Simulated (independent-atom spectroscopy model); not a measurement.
# X-ray reflectivity of V / MgO

Simulated: specular X-ray reflectivity by Parratt recursion with Névot-Croce roughness and Henke factors; no beam divergence or background; θ is the grazing angle of incidence, not 2θ. Photon energy 8047.8 eV; layers from the top.

```
layer  density (g/cm³)  thickness (nm)  roughness of its top (nm)
    V             5.82            3.26                       0.31
  MgO             3.58       substrate                       0.76
```

```
θ (°)  log₁₀ R
  0.1    -0.02
 0.15    -0.04
  0.2    -0.06
 0.25    -0.09
  0.3    -0.67
 0.35    -1.04
  0.4    -1.28
 0.45    -1.47
  0.5    -1.64
 0.55    -1.79
  0.6    -1.94
 0.65    -2.08
  0.7    -2.22
 0.75    -2.35
  0.8    -2.49
 0.85    -2.63
  0.9    -2.76
 0.95    -2.90
    1    -3.04
 1.05    -3.18
  1.1    -3.31
 1.15    -3.44
  1.2    -3.57
 1.25    -3.68
  1.3    -3.78
 1.35    -3.87
  1.4    -3.95
 1.45    -4.02
  1.5    -4.08
 1.55    -4.13
  1.6    -4.18
 1.65    -4.23
  1.7    -4.27
 1.75    -4.32
  1.8    -4.37
 1.85    -4.42
  1.9    -4.48
 1.95    -4.54
    2    -4.60
 2.05    -4.66
  2.1    -4.72
 2.15    -4.78
  2.2    -4.85
 2.25    -4.91
  2.3    -4.98
 2.35    -5.04
  2.4    -5.10
 2.45    -5.16
  2.5    -5.22
 2.55    -5.28
  2.6    -5.34
 2.65    -5.39
  2.7    -5.45
 2.75    -5.50
  2.8    -5.56
 2.85    -5.61
  2.9    -5.66
 2.95    -5.72
    3    -5.77
 3.05    -5.82
```

The reflectivity stays below one half from 0.3° on. Away from its ends the grid shows no minima deeper than 0.02 in log₁₀ R, and log₁₀ R is -5.8 at 3.05°.
